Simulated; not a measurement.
Q: GePt in space group Pnma (No. 62; Pt on 4c, Ge on 4c) is relaxed with plane-wave PAW PBEsol. What lattice parameters of the conventional cell result?

A: a = 5.738 Å, b = 3.716 Å, c = 6.065 Å.

Q: Give the free coordinates with the occupied sites.

A: In one choice of origin and axes:

```tsv
atom	site	symmetry	x	y	z
Pt	4c	.m.	0.0009	0.2500	0.1908
Ge	4c	.m.	0.1846	0.2500	0.5891
```

Q: Is it a metal or does it have a gap at this level?

A: No gap at this level.

The PBEsol relaxation kept the symmetry of its start. No spin polarisation was allowed. Spin–orbit coupling is left out wherever it is not named.

Potentials: the later of the program's two PAW sets.
